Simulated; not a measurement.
**Profile along the Zr–O line in hypothetical ZrPbO3 (space group R3c)**

hypothetical ZrPbO₃ (space group R3c)

```xyz
10
Lattice="2.9560 1.7066 4.8991 -2.9560 1.7066 4.8991 0.0000 -3.4133 4.8991" Properties=species:S:1:pos:R:3 pbc="T T T"
Pb     0.0000     0.0000    10.4681
Pb     0.0000     0.0000     3.1194
Zr     0.0000     0.0000    14.4784
Zr     0.0000     0.0000     7.1298
O      1.5390    -0.6053     8.5850
O     -1.2937    -1.0302     8.5850
O     -0.2453     1.6354     8.5850
O      0.2453    -1.7778     6.1354
O     -1.6623     0.6765     6.1354
O      1.4170     1.1014     6.1354
```

Fields along a shortest Zr–O line of a (1 -1 0 2) plane (2.05 Å), from Zr to O, interpolated on the slice's grid (step about 0.2 Å). Calculation: PBE (plane waves to 420 eV, PAW, scalar-relativistic). k mesh 7×7×7. Near the nuclei the fields are pseudised (PAW); where an atom keeps semicore shells as valence, they peak there. Spin-orbit coupling is left out, though Pb is heavy. ZrPbO3 is run without spin polarisation. ZrPbO3 was placed on the given prototype; in this space group it isn't among the measured cells at hand, so it is a hypothetical phase, unless it forms under other conditions; the measured ambient cells at hand have space group No. 55. ZrPbO3 was relaxed with its symmetry unable to fall.

| distance from Zr (Å) | valence electron density (e/Å³) | electron localisation function |
|---|---|---|
| 0.00 | 2.64 | x |
| 0.10 | 2.92 | x |
| 0.20 | 3.51 | x |
| 0.31 | 4.00 | x |
| 0.41 | 4.08 | 0.65 |
| 0.51 | 3.67 | 0.76 |
| 0.61 | 2.91 | 0.79 |
| 0.72 | 2.09 | 0.72 |
| 0.82 | 1.40 | 0.54 |
| 0.92 | 0.96 | 0.33 |
| 1.02 | 0.75 | 0.22 |
| 1.13 | 0.76 | 0.31 |
| 1.23 | 0.93 | 0.54 |
| 1.33 | 1.32 | 0.74 |
| 1.44 | 1.99 | 0.83 |
| 1.54 | 3.06 | 0.82 |
| 1.64 | 4.44 | 0.75 |
| 1.74 | 5.84 | x |
| 1.84 | 6.91 | x |
| 1.95 | 7.51 | x |
| 2.05 | 7.54 | x |

x: too close to a nucleus for the ELF to mean much.

Density on the Zr–O line (2.05 Å) at its density minimum, 1.1 Å from Zr: 0.73 e/Å³. ELF at that point: 0.25.
